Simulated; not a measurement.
Input:

Input:
```yaml
crystal:
  lattice:
    - [5.1423416245, 0.0, 0.0]
    - [0.0, 3.1649890157, 0.0]
    - [-0.0035781922, 0.0, 5.4782577664]
  atoms:
    - { symbol: Al, position: [0.0006121717, 0.5, 0.6673712972] }
    - { symbol: Ga, position: [0.4990984332, 0.5, 0.334922352] }
    - { symbol: Ga, position: [0.4990286736, 0.0, 0.8315379493] }
    - { symbol: Ga, position: [0.9997840861, 0.0, 0.1661911355] }
    - { symbol: N, position: [0.1196358002, 0.5, 0.3401036937] }
    - { symbol: N, position: [0.1176121767, 0.0, 0.82638826] }
    - { symbol: N, position: [0.6204236735, 0.0, 0.1662050327] }
    - { symbol: N, position: [0.6312049851, 0.5, 0.6672802795] }
kpoints:
  mp_grid: { grid: [6, 9, 5] }
  band_path:
    path:
      - [[0.0, 0.0, 0.0], [0.0, 0.5, 0.0], [0.0, 0.5, 0.5], [0.0, 0.0, 0.5], [0.0, 0.0, 0.0], [-0.5, 0.0, 0.5], [-0.5, 0.5, 0.5], [0.0, 0.5, 0.0], [-0.5, 0.5, 0.0], [-0.5, 0.0, 0.0], [0.0, 0.0, 0.0]]  # Γ-Z-D-B-Γ-A-E-Z-C_2-Y_2-Γ
      - [VBM, CBM]
    npoints: 11
basis: { xc_grid: 2 }
hamiltonian:
  xc: pbesol
  pseudopotentials: { kind: paw }
scf:
  n_extra_bands: 16
  convergence: { dr2_threshold: 0.0000000001 }
  occupations: { method: fixed }
checkpoint: { write: static.run }
output:
  forces: true
  stress: true
  eigenvalues: true
  cutoff_correction: 700 eV
  dos:
    e_range: [-15.0, 12.0]
    de: 0.05
    nscf_kmesh: { grid: [8, 13, 8] }
    projected: { site_lists: { cell: [Al, Ga, N] } }
```

Output (shortened):

```
Pseudopotential: Al, paw, valence charge 3
Pseudopotential: Ga, paw, valence charge 13
Pseudopotential: N, paw, valence charge 5
Functional definition: PBEsol
Crystal: 8 atoms, lattice volume = 89.161 Å³
Basis set: ecut = 420 eV, 1749 PW (Γ), exchange–correlation on 72×48×80 points (8 copies of the dense FFT grid, shifted against one another)
Bands: 47, of which v1, the nominal top of the filled ones, is band 31 counted from 1 (30 counted from 0)
Symmetry: 2 space group operations
Space group: Pm (ITA 6), of the structure as read, at distance tolerance 4.5e-5 Å
k-points: 80 of 270 (time reversal used)
SCF iter   1: F=—  HF=-13274.506922 eV  |F-HF|=—  |Δ(HF+E_count)|=         —  Δρ=1.23e-2  dr2=1.34e-1  ethr=1.77e-3  ⟨swp⟩=4.9  Hψ=12423  notcnv=0  defer=1108
preconditioner: auto → Resta (q_TF=auto, 2.568 Å⁻¹)
SCF iter   2: F=—  HF=-13274.468969 eV  |F-HF|=—  |Δ(HF+E_count)|=   3.80e-2  Δρ=1.76e-3  dr2=2.60e-3  ethr=2.15e-4  ⟨swp⟩=2.0  Hψ=4987  notcnv=0  defer=1118
SCF iter   3: F=—  HF=-13274.468650 eV  |F-HF|=—  |Δ(HF+E_count)|=   3.19e-4  Δρ=8.85e-4  dr2=6.64e-4  ethr=4.19e-6  ⟨swp⟩=2.6  Hψ=4964  notcnv=0  defer=1119
SCF iter   4: F=—  HF=-13274.468608 eV  |F-HF|=—  |Δ(HF+E_count)|=   4.19e-5  Δρ=2.69e-4  dr2=5.52e-5  ethr=1.07e-6  ⟨swp⟩=2.0  Hψ=5087  notcnv=0  defer=1119
SCF iter   5: F=—  HF=-13274.468563 eV  |F-HF|=—  |Δ(HF+E_count)|=   4.57e-5  Δρ=1.03e-4  dr2=6.90e-6  ethr=8.91e-8  ⟨swp⟩=2.0  Hψ=5395  notcnv=0  defer=833
SCF iter   6: F=—  HF=-13274.468555 eV  |F-HF|=—  |Δ(HF+E_count)|=   7.74e-6  Δρ=3.47e-5  dr2=1.14e-6  ethr=1.11e-8  ⟨swp⟩=2.0  Hψ=5408  notcnv=0  defer=832
SCF iter   7: F=—  HF=-13274.468556 eV  |F-HF|=—  |Δ(HF+E_count)|=   1.48e-6  Δρ=8.29e-6  dr2=5.40e-8  ethr=1.84e-9  ⟨swp⟩=2.6  Hψ=5114  notcnv=0  defer=832
SCF iter   8: F=—  HF=-13274.468556 eV  |F-HF|=—  |Δ(HF+E_count)|=   1.95e-8  Δρ=2.57e-6  dr2=4.70e-9  ethr=8.72e-11  ⟨swp⟩=2.0  Hψ=5055  notcnv=0  defer=832
SCF iter  11: F=-13274.468556 eV  HF=-13274.468556 eV  |F-HF|=0.00e0  |Δ(HF+E_count)|=  1.29e-10  Δρ=8.90e-8  dr2=5.50e-12  ethr=1.00e-12  ⟨swp⟩=3.0  Hψ=12064  notcnv=0
SCF 1 converged in 11 iterations: F = -13274.468556 eV  dr2 = 5.50e-12
NSCF: frozen V_eff on 80 k-points
NSCF: frozen V_eff on 80 k-points
NSCF: frozen V_eff on 80 k-points
NSCF: frozen V_eff on 80 k-points
NSCF: frozen V_eff on 37 k-points
NSCF: frozen V_eff on 7 k-points
NSCF: frozen V_eff on 7 k-points
NSCF: frozen V_eff on 7 k-points
NSCF: frozen V_eff on 7 k-points
NSCF: frozen V_eff on 7 k-points
NSCF: frozen V_eff on 123 k-points
NSCF: frozen V_eff on 238 k-points
SCF converged after 11 iterations
Free energy (F): -13274.468556 eV
Harris-Foulkes:  -13274.468556 eV  (|F-HF|=0.00e0)
Internal energy: -13274.468556 eV  (E = F + TS)
E sigma→0 (E₀):  -13274.468556 eV
Estimated correction to a cutoff of 700 eV: -0.028106 eV
Fermi energy:    9.019622 eV
--- Per-component energies (eV) ---
  E_band       = -18.355920
  E_kinetic    = 898.922755
  E_local      = -6609.662903  (includes V_loc(G=0)·N_el)
  E_nonlocal   = 1482.333539
  E_hartree    = 3027.083919
  E_xc         = -483.765786
  E_vxc        = -509.079218  (∫ρ·V_xc dr)
  E_paw        = -6805.901902  (= ΣΔE_a)
  E_vpaw       = -1335.038131  (= ΣTr[D̂ρ^β])
  E_aug_tail   = 0.000151  (compensation charges beyond the density's cutoff)
  E_ewald      = -4786.198798
  E_core_change = 2.720468  (= ΣΔE_core)
  E_smearing   =  0.000000  (= −TS)
  E_closure    =  0.000000  (closes the sum)
  Σ components = -13274.468556   (vs F -13274.468556, Δ=0.00e0)
  [band-id]    e_kinetic+e_local+e_nonlocal+2·e_hartree+e_vxc+e_vpaw+e_augmentation_tail = -18.355968   (vs E_band -18.355920, Δ=-4.86e-5)
--- Forces (eV/Å), atoms counted from 1 ---
  atom   1  Al     0.00055608     0.00000000     0.00015902
  atom   2  Ga    -0.00022440     0.00000000     0.00033114
  atom   3  Ga     0.00020635     0.00000000     0.00012287
  atom   4  Ga     0.00021959     0.00000000    -0.00014527
  atom   5  N      0.00001902     0.00000000    -0.00011383
  atom   6  N     -0.00027685     0.00000000     0.00001680
  atom   7  N     -0.00006730     0.00000000    -0.00025127
  atom   8  N     -0.00044465     0.00000000    -0.00012017
  max |Σ_I F_I| component: 1.22e-5 eV/Å
--- Stress (GPa, compression-positive) ---
        0.006890       0.000000      -0.000309
        0.000000      -0.002035       0.000000
       -0.000284       0.000000      -0.001814
  P = ⅓ Tr σ = 0.0010 GPa (0.010 kbar)
--- Band table (eV; the first three rows and the last of 80) ---
  k-point 0: bands = ["-6.7966", "-5.8737", "-5.6690", "-5.4082", "-4.2894", "-4.2881", "-4.2751", "-4.2282", "-4.1861", "-4.1363", "-4.1305", "-4.0900", "-4.0354", "-3.9868", "-3.9817", "-3.9305", "-3.0821", "-2.9497", "-2.3986", "2.0860", "2.7466", …
  k-point 1: bands = ["-6.6926", "-5.9091", "-5.6769", "-5.4225", "-4.2874", "-4.2781", "-4.2536", "-4.2215", "-4.1810", "-4.1383", "-4.1361", "-4.0905", "-4.0404", "-4.0016", "-3.9895", "-3.9360", "-3.4387", "-2.8717", "-2.3184", "2.2404", "3.0661", …
  k-point 2: bands = ["-6.4254", "-6.0838", "-5.6757", "-5.4452", "-4.2810", "-4.2630", "-4.1957", "-4.1940", "-4.1680", "-4.1494", "-4.1320", "-4.0902", "-4.0528", "-4.0256", "-4.0050", "-3.9415", "-3.8779", "-2.7302", "-2.3878", "2.6588", "3.3017", …
  k-point 79: bands = ["-5.8294", "-5.6599", "-5.5733", "-5.2029", "-4.2659", "-4.2378", "-4.1659", "-4.1609", "-4.1283", "-4.1193", "-4.0795", "-4.0382", "-4.0255", "-3.9599", "-3.9484", "-3.2255", "-2.8015", "-2.7102", "-2.5599", "2.4204", "2.5608", …
```

Cost: very roughly 3 core-minutes on shared cores.

The workflow started from a Materials Project entry (that database holds measured and hypothetical structures alike); the Crystallography Open Database copy checked does not list it. With Al and Ga taken as one species the cell has the higher symmetry P6_3mc, so it may be an ordered model of a mixed-site phase. Its standing as an ambient phase is unchecked. The cell was relaxed with PBEsol under the symmetry of its start; of distortions, only those at the zone centre were tested. Spin–orbit coupling is left out wherever it is not named.

Potentials: the later of the program's two PAW sets.

The program is a plane-wave DFT code.
